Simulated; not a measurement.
Ta (bcc (W type), Im-3m) at seven volumes, LDA in a plane-wave PAW code, scaled uniformly. One row is withheld.

| V (Å³/atom) | P (GPa) |
|---|---|
| 15.659 | 24.77 |
| 16.175 | ? |
| 16.691 | 7.18 |
| 17.207 | -0.01 |
| 17.723 | -6.17 |
| 18.240 | -11.43 |
| 18.756 | -15.98 |

Task: Fit the shown pressures and predict the withheld one.

Result: P = (3/2)B₀(x^(7/2) − x^(5/2))[1 + (3/4)(B′ − 4)(x − 1)] with x = (V₀/V)^(2/3). Least squares on the six rows gives V₀ = 17.208 Å³/atom, B₀ = 219 GPa, B′ = 3.83. At V = 16.175, x = 1.0421 and P = 15.26 GPa. The run itself gave 15.39 GPa.

The LDA relaxation kept the symmetry of its start. No spin polarisation was allowed. Spin–orbit coupling is left out wherever it is not named.

Potentials: the earlier of the program's two PAW sets. The files were generated under PBE; for other functionals the program regenerates the frozen cores, and for LDA and PBEsol the local potential too.
